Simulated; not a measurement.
## CmTe, relaxed from a CuPt-type start to space group Fm-3m (read at 0.02 Å)

Level of theory: DFT, PBEsol, scalar-relativistic, collinear spin; plane waves to 420 eV with PAW datasets, 10×10×10 k-mesh, Gaussian smearing of 0.05 eV; PAW files: the program's generated set soft_2.

```xyz
2
Lattice="2.1743 1.2553 3.5516 -2.1743 1.2553 3.5516 0.0000 -2.5106 3.5516" Properties=species:S:1:pos:R:3 pbc="T T T"
Cm    0.0000    0.0000    5.3274
Te    0.0000    0.0000    0.0000
```

This is a trial structure: such lanthanide and actinide compounds mostly take the rock-salt structure.

Magnetic state: ferromagnetic, site spin moments Cm 6.48 μB.

The run above is the reference. The same cell was run again with other input settings; several of them aren't fit for production, so the rows show the settings' effect and aren't properties of the material.

| keys changed | outcome | ΔE (meV/atom) | P (GPa) | gap on the mesh (eV) | cell moment (μB) | largest force component (eV/Å) | SCF iterations | rough core-seconds | new warnings |
| --- | --- | --- | --- | --- | --- | --- | --- | --- | --- |
| none (reference) | converged | 0.0 | 0.0 | metal | 6.60 | 0.000 | – | – | – |
| scf.n_extra_bands: 1; scf.mixing.preconditioner: "kerker"; basis.ecutwfc: 420 → "44.1 Ry" | refused | – | – | – | – | – | 0 | 0.23 | – |
| scf.eigensolver.kind: "davidson" | converged | 0.0 | 0.0 | metal | 6.60 | 0.000 | 10 | 26 | – |

ΔE is the energy with the smearing extrapolated to zero. It is left out where the change alters the Hamiltonian or the spin treatment. The varied runs start from atomic densities (corrected by the program's trained start where that serves), with the default search for lower states unless a row changes it, while the reference went on from a saved state, so a magnet may end in another state whatever the setting.

- Message for «scf.n_extra_bands: 1; scf.mixing.preconditioner: "kerker"; basis.ecutwfc: 420 → "44.1 Ry"»: inconsistent input (scf.n_extra_bands): n_bands = 18 cannot host the net starting moment |Σ_I m_I| = 7.0000 μB: with N_el = 34 the majority spin channel must hold (N_el + |M|)/2 = 20.5000 electrons at no more than one per band — at least 21 bands (18 bands cap the reachable moment at 2·n_bands − N_el = 2.0000 μB); …

(1) What happens with these changes: scf.occupations.width: 0.05 → 0.01?

(2) What happens with these changes: scf.lower_state_search: "light"; hamiltonian.hubbard: {"sites": [{"species": "Cm", "l": "f", "u_eff": 5.0}], "double_counting": "fll"}?

Answers:

(1) outcome converged, ΔE (meV/atom) 0.2, P (GPa) 0.0, gap on the mesh (eV) metal, cell moment (μB) 6.58, largest force component (eV/Å) 0.000, SCF iterations 11, rough core-seconds 26.

(2) outcome converged, P (GPa) 1.5, gap on the mesh (eV) metal, cell moment (μB) 7.22, largest force component (eV/Å) 0.000, SCF iterations 9, rough core-seconds 30, new warnings filled band counts differ across k points.

1 further run (cut off, refused for memory, with changed atoms or starts, or in doubt) is left out.

Of the reference: Without a U the 5f levels of Cm lie too near the Fermi level, so their share of the states there, and what hangs on it, is overstated. These numbers lack spin–orbit coupling. The run wasn't fully tested for a lower electronic state. Site moments are of spin, integrated over atomic spheres. No antiparallel order was tried.
